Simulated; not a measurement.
# Energy ranking of Be2ZnSe structures

The calculation used DFT PBE, scalar-relativistic, plane waves, PAW. Settings: cutoff 420 eV, Γ-centred meshes spaced at most about 0.3 Å⁻¹, and about 0.25 Å⁻¹ or finer for metals (2π included), Gaussian smearing. No spin polarisation.

Energies over the elements count from the elements' standard structures at the same level, with no fitted energy shifts.

Temperature and zero-point effects are left out. The comparison covers the computed candidates alone. The reference form of Se is held partly by dispersion forces, which this level lacks.

Invented guesses were relaxed alike, and ends that match in structure were merged. ΔE counts from the first row. Coordination counts Be or Zn atoms around Se (for each partner element, those within 1.25 times its shortest distance or 1.15 times the sum of covalent radii, where it is the nearest in units of that sum or under 1.3; a plus sign parts groups by distance over the sum of covalent radii; a slash parts the counts of unlike sites). The ends were matched against large subsets of the Crystallography Open Database and the Materials Project, so a missing match doesn't prove that a structure is unreported.

```json
{"#": "1", "reached from": "a cell proposed by chemical analogy", "type and space group": "P3 (No. 143)", "atoms": "12", "Å³/atom": "15.9", "coordination": "Se 4", "ΔE (meV/atom)": "0", "gap on mesh (eV)": "0.00", "in databases": "no match"}
{"#": "2", "reached from": "a cell proposed by chemical analogy", "type and space group": "Pmm2 (No. 25)", "atoms": "8", "Å³/atom": "15.0", "coordination": "Se 4/6", "ΔE (meV/atom)": "136", "gap on mesh (eV)": "0.00", "in databases": "no match"}
{"#": "3", "reached from": "CeAl2Pt type (Cmcm)", "type and space group": "Cmcm (No. 63)", "atoms": "8", "Å³/atom": "14.3", "coordination": "Se 2+3", "ΔE (meV/atom)": "279", "gap on mesh (eV)": "0.00", "in databases": "no match"}
```

The lowest: Space group P3 (No. 143), trigonal, a = 3.937 Å, c = 14.217 Å. Be on a site of symmetry 3 has 9 Be at 2.30–2.38 Å and 1 Se at 2.30 Å; Be on a second site of symmetry 3 is surrounded by 3 Be at 2.12 Å and 6 Be at 2.27–2.30 Å; around Be on a site of symmetry 1 lie 9 Be at 2.12–2.38 Å and 1 Zn at 2.47 Å; around Zn on its first site lie 4 Se at 2.45–2.47 Å and 12 Zn at 3.94–4.17 Å; Se on its first site has 4 Zn at 2.45–2.47 Å; 5 more sites not described. Its energy over the elements is −0.16 eV/atom. A negative formation energy is needed for stability but isn't enough: competing phases decide. An observed structure of this formula, if there is one, may be missing.

```
Be Zn Se
1.0
     3.93745    0.00000    0.00000
    -1.96872    3.40993    0.00000
     0.00000    0.00000   14.21704
Be Zn Se
6 3 3
Direct
  0.66667 0.33333 0.71208
  0.00000 0.00000 0.73814
  0.99265 0.65570 0.85339
  0.66306 0.00735 0.85339
  0.34430 0.33694 0.85339
  0.33333 0.66667 0.73549
  0.00000 0.00000 0.24730
  0.66667 0.33333 0.00178
  0.33333 0.66667 0.48457
  0.33333 0.66667 0.31102
  0.66667 0.33333 0.54999
  0.00000 0.00000 0.07344
```

The second: Space group Pmm2 (No. 25), orthorhombic, a = 3.518 Å, b = 3.564 Å, c = 9.546 Å. Be on its first site has 4 Se at 2.19–2.30 Å, 9 Be at 3.37–3.64 Å and 4 Be at 3.94 Å; Be on its second site is surrounded by 2 Se at 2.23 Å, 2 Zn at 2.43 Å and 2 Zn at 2.74 Å; Zn on its first site has 4 Be at 2.43–2.57 Å, 4 Zn at 2.54 Å and 2 Be at 2.84 Å; around Se on its first site lie 4 Be at 2.30–2.37 Å and 2 Be at 2.59 Å; 4 more sites not described. Counting Be or Zn atoms around Se, the first has Se 4 and the second has Se 4/6. Cells relaxed within their symmetry can be saddle points. Some structure types and database cells were kept out of the candidates from the start, so a known form may be missing.
